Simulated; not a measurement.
# SiC in Pm-3n

Space group Pm-3n (No. 223); a = b = c = 5.357 Å, α = β = γ = 90.00°

```tsv
atom	site	symmetry	x	y	z
Si	6c	-4m.2	0.0000	0.5000	0.2500
C	6d	-4m.2	0.0000	0.2500	0.5000
```

Task: Do the factor-group analysis of the Γ-point phonons.

Result: Point group m-3m, 12 atoms in the primitive cell, 36 modes. Γ = 2A2g + 2Eg + 2T1g + 2T2g + 4T1u + 2T2u. Acoustic: T1u. IR active: 3T1u. Raman active: 2Eg + 2T2g. Silent: 2A2g + 2T1g + 2T2u. (Labels as in phonopy's character tables, standard setting.)

Relaxed structure: PBE, not spin-polarised, no dispersion term. The cell is a decorated prototype, which may or may not be a known phase. Worked out with spglib and pymatgen to 0.01 Å.
